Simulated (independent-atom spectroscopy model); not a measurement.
## X-ray reflectivity of Hf / Si

Model calculation of the specular X-ray reflectivity by Parratt recursion with Névot-Croce roughness and Henke factors; no beam divergence or background; θ is the grazing angle of incidence, not 2θ. Photon energy 8047.8 eV; layers from the top.

```csv
layer,density (g/cm³),thickness (nm),roughness of its top (nm)
Hf,11.57,4.03,0.19
Si,2.33,substrate,0.75
```

(θ (°), log₁₀ R): (0.100, -0.02), (0.150, -0.03), (0.200, -0.05), (0.250, -0.21), (0.300, -0.35), (0.350, -0.48), (0.400, -0.61), (0.450, -0.74), (0.500, -0.88), (0.550, -1.03), (0.600, -1.18), (0.650, -1.34), (0.700, -1.50), (0.750, -1.68), (0.800, -1.87), (0.850, -2.06), (0.900, -2.27), (0.950, -2.50), (1.000, -2.73), (1.050, -2.96), (1.100, -3.17), (1.150, -3.31), (1.200, -3.36), (1.250, -3.37), (1.300, -3.34), (1.350, -3.32), (1.400, -3.32), (1.450, -3.32), (1.500, -3.34), (1.550, -3.38), (1.600, -3.42), (1.650, -3.48), (1.700, -3.54), (1.750, -3.62), (1.800, -3.69), (1.850, -3.77), (1.900, -3.86), (1.950, -3.94), (2.000, -4.01), (2.050, -4.08)

The reflectivity stays below one half from 0.3° on. Away from its ends the grid shows 1 minimum deeper than 0.02 in log₁₀ R, and log₁₀ R is -4.1 at 2.05°.
